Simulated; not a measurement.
**Question.** Each is relaxed and computed with r²SCAN in a plane-wave PAW code. Which is the only one with a gap?
A. YSb, rock salt
B. YCo2Ge2, I4/mmm (Y on 2a, Co on 4d, Ge on 4e)
C. Fe3Si, Fm-3m (Fe on 8c, Fe on 4b, Si on 4a)
D. Rb2YAgF6, Fm-3m (Rb on 8c, Y on 4b, Ag on 4a, F on 24e)

**Answer.** D, Rb2YAgF6, Fm-3m (Rb on 8c, Y on 4b, Ag on 4a, F on 24e). Rb2YAgF6: gap 3.33 eV (indirect); YSb: metal; YCo2Ge2: metal; Fe3Si: metal. Spin orders computed, not proven ground states: Fe3Si, Fm-3m (Fe on 8c, Fe on 4b, Si on 4a) ferromagnetic. Standing as an ambient phase not checked: Rb2YAgF6, Fm-3m (Rb on 8c, Y on 4b, Ag on 4a, F on 24e); YSb, rock salt; YCo2Ge2, I4/mmm (Y on 2a, Co on 4d, Ge on 4e); Fe3Si, Fm-3m (Fe on 8c, Fe on 4b, Si on 4a). All cells were relaxed under the symmetry of their starts (and spin orders); stability against distortions was not tested throughout. Rows with no word on spin ran without spin polarisation. Scalar-relativistic: spin–orbit coupling is off unless named, which matters more the heavier the elements.

Potentials: the later of the program's two PAW sets.
